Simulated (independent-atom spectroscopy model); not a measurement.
## Angle-resolved photoemission from 0.64 nm SiC on MgO

Model calculation of the angle-resolved photoelectron peak ratio of a uniform film on a substrate, with effective attenuation lengths from TPP-2M inelastic mean free paths (nominal band gaps) corrected for elastic scattering by the single-scattering albedo, Dirac-Hartree-Slater cross sections, magic-angle geometry in the dipole approximation. Angles are from the surface normal. Film SiC (3.03 g/cm³) on MgO (3.58 g/cm³), photon energy 5414.7 eV, peaks Si 1s (film) and Mg 1s (substrate).

Attenuation lengths: 6.03 nm for the film peak in the film, 6.80 nm for the substrate peak in the film and 7.19 nm in the substrate.

The ratio is R = R∞·[1 − exp(−d/(L_f cos θ))]/exp(−d/(L_s cos θ)), with L_f and L_s the first two lengths and R∞ = 1.273 the ratio of the bulk signals, which holds the third.

| emission angle (°) | film/substrate ratio |
| --- | --- |
| 0 | 0.141 |
| 10 | 0.143 |
| 20 | 0.150 |
| 30 | 0.164 |
| 40 | 0.186 |
| 45 | 0.203 |
| 50 | 0.224 |
| 55 | 0.254 |
